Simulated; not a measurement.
Input:

Input:
```yaml
crystal:
  lattice:
    - [-2.9897759653, 2.9897759653, 5.64846602]
    - [2.9897759653, -2.9897759653, 5.64846602]
    - [2.9897759653, 2.9897759653, -5.64846602]
  atoms:
    - { symbol: Cd, position: [0.25, 0.75, 0.5] }
    - { symbol: Cd, position: [0.5, 0.5, 0.0] }
    - { symbol: Ge, position: [0.0, 0.0, 0.0] }
    - { symbol: Ge, position: [0.75, 0.25, 0.5] }
    - { symbol: As, position: [0.875, 0.3465490864, 0.9715490864] }
    - { symbol: As, position: [0.6534509136, 0.625, 0.5284509136] }
    - { symbol: As, position: [0.375, 0.9034509136, 0.0284509136] }
    - { symbol: As, position: [0.0965490864, 0.125, 0.4715490864] }
kpoints:
  mp_grid: { grid: [7, 7, 7] }
hamiltonian:
  xc: r2scan
  pseudopotentials: { kind: paw }
scf:
  occupations: { method: gaussian, width: 0.01 }
relax:
  f_tol: 0.01
  max_steps: 60
  cell: { stress_tol: 0.008 }
output: { eigenvalues: true }
```

Output (shortened):

```
Pseudopotential: Cd, paw, valence charge 20
Pseudopotential: Ge, paw, valence charge 14
Pseudopotential: As, paw, valence charge 15
Functional definition: r2SCAN
Crystal: 8 atoms, lattice volume = 201.961 Å³
Basis set: ecut = 500 eV, 5093 PW (Γ), exchange–correlation on 216×216×216 points (64 copies of the dense FFT grid, shifted against one another)
Bands: 77, of which v1, the nominal top of the filled ones, is band 64 counted from 1 (63 counted from 0)
Symmetry: 8 space group operations
Space group: I-42d (ITA 122), of the structure as read, at distance tolerance 5.9e-5 Å
k-points: 40 of 343 (time reversal used)
SCF iter   1: F=—  HF=-44601.672603 eV  |F-HF|=—  |Δ(HF+E_count)|=         —  Δρ=4.99e-3  dr2=2.27e-2  dr2_τ=3.11e-2  ethr=1.77e-3  ⟨swp⟩=6.1  Hψ=10581  notcnv=0  defer=5
preconditioner: auto → Resta (q_TF=auto, 2.529 Å⁻¹)
SCF iter   2: F=—  HF=-44601.700888 eV  |F-HF|=—  |Δ(HF+E_count)|=   2.83e-2  Δρ=2.41e-3  dr2=5.30e-3  dr2_τ=7.40e-4  ethr=1.78e-5  ⟨swp⟩=3.0  Hψ=6254  notcnv=0  defer=293
SCF iter   3: F=—  HF=-44601.702241 eV  |F-HF|=—  |Δ(HF+E_count)|=   1.35e-3  Δρ=1.19e-3  dr2=1.31e-3  dr2_τ=1.28e-4  ethr=4.14e-6  ⟨swp⟩=2.0  Hψ=3413  notcnv=0  defer=293
SCF iter   4: F=—  HF=-44601.702786 eV  |F-HF|=—  |Δ(HF+E_count)|=   5.44e-4  Δρ=1.57e-4  dr2=5.90e-5  dr2_τ=1.87e-6  ethr=1.02e-6  ⟨swp⟩=2.0  Hψ=4047  notcnv=0  defer=293
SCF iter   5: F=—  HF=-44601.702753 eV  |F-HF|=—  |Δ(HF+E_count)|=   3.23e-5  Δρ=5.05e-5  dr2=7.66e-6  dr2_τ=1.76e-7  ethr=4.61e-8  ⟨swp⟩=2.0  Hψ=5347  notcnv=0  defer=293
SCF iter   6: F=—  HF=-44601.702754 eV  |F-HF|=—  |Δ(HF+E_count)|=   1.11e-6  Δρ=1.85e-5  dr2=1.03e-6  dr2_τ=1.49e-8  ethr=5.98e-9  ⟨swp⟩=2.0  Hψ=5027  notcnv=0  defer=293
SCF iter   7: F=—  HF=-44601.702755 eV  |F-HF|=—  |Δ(HF+E_count)|=   2.75e-7  Δρ=8.34e-6  dr2=1.56e-7  dr2_τ=7.43e-9  ethr=8.02e-10  ⟨swp⟩=2.0  Hψ=5027  notcnv=0  defer=293
SCF iter   8: F=-44601.702755 eV  HF=-44601.702755 eV  |F-HF|=5.49e-9  |Δ(HF+E_count)|=   4.79e-8  Δρ=2.82e-6  dr2=1.42e-8  dr2_τ=2.48e-10  ethr=7.81e-11  ⟨swp⟩=9.2  Hψ=11912  notcnv=0
SCF 1 converged in 8 iterations: F = -44601.702755 eV  dr2 = 1.42e-8
relax step   1: F+E_penalty+E_count = -44601.70275475 eV  Δ(F+E_penalty+E_count) = +0.000e0 eV  max|allowed force component| = 1.376e-2 eV/Å  Δτ_max = 0.0000 Å  P = +0.033 GPa  Ω = 201.961 Å³  (8 SCF iters, dr2 threshold 1.00e-7 eV, accepted)
Crystal: 8 atoms, lattice volume = 202.166 Å³
Basis set: ecut = 500 eV, 5133 PW (Γ), exchange–correlation on 216×216×216 points (64 copies of the dense FFT grid, shifted against one another)
iter 1 solved again at ethr=1.56e-8 eV; its pass at ethr=3.10e-3 eV (dr2=1.99e-5 eV) is discarded
SCF iter   1: F=—  HF=-44601.702693 eV  |F-HF|=—  |Δ(HF+E_count)|=         —  Δρ=1.23e-4  dr2=2.12e-5  dr2_τ=9.25e-5  ethr=1.56e-8  ⟨swp⟩=3.0  Hψ=11986  notcnv=0
preconditioner: auto → Resta (q_TF=auto, 2.528 Å⁻¹)
SCF iter   2: F=—  HF=-44601.702798 eV  |F-HF|=—  |Δ(HF+E_count)|=   1.05e-4  Δρ=6.22e-5  dr2=5.30e-6  dr2_τ=2.06e-7  ethr=1.56e-8  ⟨swp⟩=2.0  Hψ=5640  notcnv=0
SCF iter   3: F=—  HF=-44601.702739 eV  |F-HF|=—  |Δ(HF+E_count)|=   5.89e-5  Δρ=2.60e-5  dr2=1.02e-6  dr2_τ=3.63e-8  ethr=4.14e-9  ⟨swp⟩=2.0  Hψ=3989  notcnv=0
SCF iter   4: F=—  HF=-44601.702739 eV  |F-HF|=—  |Δ(HF+E_count)|=   2.30e-7  Δρ=6.51e-6  dr2=9.86e-8  dr2_τ=1.65e-9  ethr=7.95e-10  ⟨swp⟩=2.0  Hψ=5319  notcnv=0
SCF iter   5: F=—  HF=-44601.702739 eV  |F-HF|=—  |Δ(HF+E_count)|=   1.54e-8  Δρ=3.48e-6  dr2=2.91e-8  dr2_τ=2.99e-10  ethr=7.70e-11  ⟨swp⟩=3.0  Hψ=5320  notcnv=0
SCF iter   6: F=-44601.702739 eV  HF=-44601.702739 eV  |F-HF|=1.50e-9  |Δ(HF+E_count)|=   6.13e-9  Δρ=1.52e-6  dr2=3.23e-9  dr2_τ=9.59e-11  ethr=9.25e-12  ⟨swp⟩=4.0  Hψ=9399  notcnv=0
SCF 2 converged in 6 iterations: F = -44601.702739 eV  dr2 = 3.23e-9
relax step   2: F+E_penalty+E_count = -44601.70273942 eV  Δ(F+E_penalty+E_count) = +1.532e-5 eV  max|allowed force component| = 6.403e-3 eV/Å  Δτ_max = 0.0021 Å  P = -0.024 GPa  Ω = 202.166 Å³  energy of the carried Pulay correction = -5.080e-5 eV  (6 SCF …
Crystal: 8 atoms, lattice volume = 202.082 Å³
Basis set: ecut = 500 eV, 5125 PW (Γ), exchange–correlation on 216×216×216 points (64 copies of the dense FFT grid, shifted against one another)
iter 1 solved again at ethr=1.89e-9 eV; its pass at ethr=3.10e-3 eV (dr2=2.42e-6 eV) is discarded
SCF iter   1: F=—  HF=-44601.702756 eV  |F-HF|=—  |Δ(HF+E_count)|=         —  Δρ=4.18e-5  dr2=2.47e-6  dr2_τ=1.53e-5  ethr=1.89e-9  ⟨swp⟩=2.9  Hψ=11775  notcnv=0
preconditioner: auto → Resta (q_TF=auto, 2.528 Å⁻¹)
SCF iter   2: F=—  HF=-44601.702777 eV  |F-HF|=—  |Δ(HF+E_count)|=   2.06e-5  Δρ=2.17e-5  dr2=7.08e-7  dr2_τ=2.42e-8  ethr=1.89e-9  ⟨swp⟩=2.0  Hψ=5640  notcnv=0
SCF iter   3: F=—  HF=-44601.702777 eV  |F-HF|=—  |Δ(HF+E_count)|=   6.97e-8  Δρ=1.03e-5  dr2=1.71e-7  dr2_τ=3.23e-9  ethr=5.53e-10  ⟨swp⟩=2.0  Hψ=5560  notcnv=0
SCF iter   4: F=—  HF=-44601.702777 eV  |F-HF|=—  |Δ(HF+E_count)|=   5.02e-8  Δρ=1.91e-6  dr2=9.19e-9  dr2_τ=2.69e-10  ethr=1.33e-10  ⟨swp⟩=2.0  Hψ=5320  notcnv=0
SCF iter   5: F=-44601.702777 eV  HF=-44601.702777 eV  |F-HF|=3.64e-10  |Δ(HF+E_count)|=  5.31e-10  Δρ=1.10e-6  dr2=2.92e-9  dr2_τ=3.86e-11  ethr=2.31e-12  ⟨swp⟩=4.0  Hψ=9428  notcnv=0
SCF 3 converged in 5 iterations: F = -44601.702777 eV  dr2 = 2.92e-9
relax step   3: F+E_penalty+E_count = -44601.70277699 eV  Δ(F+E_penalty+E_count) = -3.756e-5 eV  max|allowed force component| = 1.627e-4 eV/Å  Δτ_max = 0.0007 Å  P = -0.001 GPa  Ω = 202.082 Å³  energy of the carried Pulay correction = -3.005e-5 eV  (5 SCF …
Crystal: 8 atoms, lattice volume = 202.082 Å³
iter 1 solved again at ethr=6.10e-8 eV; its pass at ethr=3.10e-3 eV (dr2=7.81e-5 eV) is discarded
SCF iter   1: F=—  HF=-44601.702861 eV  |F-HF|=—  |Δ(HF+E_count)|=         —  Δρ=4.69e-6  dr2=4.74e-9  dr2_τ=1.52e-9  ethr=6.10e-8  ⟨swp⟩=3.2  Hψ=18567  notcnv=0
preconditioner: auto → Resta (q_TF=auto, 2.528 Å⁻¹)
SCF iter   2: F=—  HF=-44601.702804 eV  |F-HF|=—  |Δ(HF+E_count)|=   5.70e-5  Δρ=2.37e-6  dr2=1.25e-9  dr2_τ=2.79e-9  ethr=3.71e-12  ⟨swp⟩=3.0  Hψ=5932  notcnv=0
SCF iter   3: F=—  HF=-44601.702804 eV  |F-HF|=—  |Δ(HF+E_count)|=   4.84e-8  Δρ=1.08e-6  dr2=4.42e-10  dr2_τ=5.48e-10  ethr=1.00e-12  ⟨swp⟩=2.8  Hψ=5050  notcnv=0
SCF iter   4: F=—  HF=-44601.702804 eV  |F-HF|=—  |Δ(HF+E_count)|=   1.19e-8  Δρ=1.44e-7  dr2=1.86e-11  dr2_τ=7.50e-12  ethr=1.00e-12  ⟨swp⟩=2.0  Hψ=3629  notcnv=0
SCF iter   5: F=—  HF=-44601.702804 eV  |F-HF|=—  |Δ(HF+E_count)|=  1.16e-10  Δρ=6.95e-8  dr2=1.88e-12  dr2_τ=2.24e-12  ethr=1.00e-12  ⟨swp⟩=4.0  Hψ=11941  notcnv=0
SCF iter   6: F=-44601.702804 eV  HF=-44601.702804 eV  |F-HF|=7.28e-12  |Δ(HF+E_count)|=  4.37e-11  Δρ=1.09e-8  dr2=2.75e-13  dr2_τ=6.03e-15  ethr=1.00e-12  ⟨swp⟩=5.0  Hψ=9971  notcnv=0
SCF 4 converged in 6 iterations: F = -44601.702804 eV  dr2 = 2.75e-13
relax step   4: F+E_penalty+E_count = -44601.70280373 eV  Δ(F+E_penalty+E_count) = -2.675e-5 eV  max|allowed force component| = 1.604e-4 eV/Å  Δτ_max = 0.0000 Å  P = -0.001 GPa  Ω = 202.082 Å³  stress off target by 2.35e-3 GPa  SCF on the basis re-selected at …
basis re-selected at this cell: Δ(F+E_penalty+E_count) = -2.675e-5 eV, ΔP = +0.000 GPa vs the last step
the relaxation is at rest under the 8 symmetry operations that the run kept from its start: a minimum is not shown …
SCF converged after 6 iterations
Stability not checked: this state was not tested for a lower state beside it, because too few of the mixer's solves of this state at the end of the SCF gave a …
Free energy (F): -44601.702804 eV
Harris-Foulkes:  -44601.702804 eV  (|F-HF|=7.28e-12)
Internal energy: -44601.702804 eV  (E = F + TS)
E sigma→0 (E₀):  -44601.702804 eV
Fermi energy:    8.440768 eV
--- Per-component energies (eV) ---
  E_band       = -2434.555044
  E_kinetic    = 1643.258099
  E_local      = -20026.806636  (includes V_loc(G=0)·N_el)
  E_nonlocal   = -1772.331142
  E_hartree    = 9758.797309
  E_xc         = -771.221164
  E_vxc        = -965.061944  (∫ρ·V_xc dr)
  E_paw        = -19670.198367  (= ΣΔE_a)
  E_vpaw       = -891.463575  (= ΣTr[D̂ρ^β])
  E_aug_tail   = 0.000019  (compensation charges beyond the density's cutoff)
  E_vtau       = 60.255497  (kinetic-family band-sum trace: ∫τ·v_τ [+ j·A + Jᵃ·Aᵃ] dr)
  E_ewald      = -13754.070218
  E_core_change = -9.130704  (= ΣΔE_core)
  E_smearing   =  0.000000  (= −TS)
  E_closure    =  0.000000  (closes the sum)
  Σ components = -44601.702804   (vs F -44601.702804, Δ=0.00e0)
  [band-id]    e_kinetic+e_local+e_nonlocal+2·e_hartree+e_vxc+e_vpaw+e_augmentation_tail+e_vtau = -2434.555062   (vs E_band -2434.555044, Δ=-1.82e-5)
--- Forces (eV/Å), atoms counted from 1 ---
  atom   1  Cd     0.00000000     0.00000000     0.00000000
  atom   2  Cd     0.00000000     0.00000000     0.00000000
  atom   3  Ge     0.00000000     0.00000000     0.00000000
  atom   4  Ge     0.00000000     0.00000000     0.00000000
  atom   5  As    -0.00016039     0.00000000     0.00000000
  atom   6  As     0.00000000     0.00016039     0.00000000
  atom   7  As     0.00016039     0.00000000     0.00000000
  atom   8  As     0.00000000    -0.00016039     0.00000000
  max |Σ_I F_I| component: 1.41e-17 eV/Å
--- Stress (GPa, compression-positive) ---
        0.000017       0.000000       0.000000
        0.000000       0.000017       0.000000
        0.000000       0.000000      -0.002354
  P = ⅓ Tr σ = -0.0008 GPa (-0.008 kbar)
--- Band table (eV; the first three rows and the last of 40) ---
  k-point 0: bands = ["-96.8281", "-96.8281", "-56.9950", "-56.9947", "-56.9636", "-56.9636", "-56.9635", "-56.9635", "-27.6669", "-27.6663", "-27.6658", "-27.6658", "-27.6653", "-27.6650", "-27.6647", "-27.6647", "-27.5958", "-27.5953", "-27.5951", …
  k-point 1: bands = ["-96.8281", "-96.8281", "-56.9950", "-56.9947", "-56.9636", "-56.9636", "-56.9635", "-56.9635", "-27.6668", "-27.6663", "-27.6659", "-27.6659", "-27.6652", "-27.6650", "-27.6648", "-27.6647", "-27.5958", "-27.5953", "-27.5951", …
  k-point 2: bands = ["-96.8281", "-96.8281", "-56.9949", "-56.9947", "-56.9636", "-56.9636", "-56.9635", "-56.9635", "-27.6667", "-27.6663", "-27.6660", "-27.6660", "-27.6652", "-27.6650", "-27.6648", "-27.6647", "-27.5956", "-27.5953", "-27.5952", …
  k-point 39: bands = ["-96.8281", "-96.8281", "-56.9948", "-56.9948", "-56.9636", "-56.9636", "-56.9634", "-56.9634", "-27.6669", "-27.6669", "-27.6657", "-27.6657", "-27.6650", "-27.6650", "-27.6648", "-27.6648", "-27.5955", "-27.5955", "-27.5951", …
--- Relaxed structure (3 steps of the walk, 3 accepted, 1 SCFs on fresh bases) ---
  F+E_penalty+E_count = -44601.70280373 eV   max|allowed force component| = 1.604e-4 eV/Å   (the final SCF, on the basis selected at the relaxed cell)
  cell:  # Å, volume = 202.0823 Å³
    - [-2.990424646725817, 2.990424646725817, 5.649402512462229]
    - [2.990424646725817, -2.990424646725817, 5.649402512462229]
    - [2.990424646725817, 2.990424646725817, -5.649402512462229]
  atoms:
    - { symbol: Cd, position: [0.24999999999999997, 0.7499999999999999, 0.49999999999999994] }
    - { symbol: Cd, position: [0.49999999999999994, 0.49999999999999994, 0.0] }
    - { symbol: Ge, position: [0.0, 0.0, 0.0] }
    - { symbol: Ge, position: [0.7499999999999999, 0.24999999999999997, 0.49999999999999994] }
    - { symbol: As, position: [0.875, 0.34630688467960186, 0.971306884679602] }
    - { symbol: As, position: [0.653693115320398, 0.625, 0.528693115320398] }
    - { symbol: As, position: [0.3749999999999998, 0.9036931153203978, 0.02869311532039806] }
    - { symbol: As, position: [0.09630688467960195, 0.12499999999999999, 0.4713068846796019] }
```

Cost: about 11 core-minutes (a rough figure) on shared cores.

The cell was relaxed with r²SCAN under the symmetry of its start. Scalar-relativistic: spin–orbit coupling is off unless named, which matters more the heavier the elements.

Potentials: the later of the program's two PAW sets.

The program is a plane-wave DFT code.
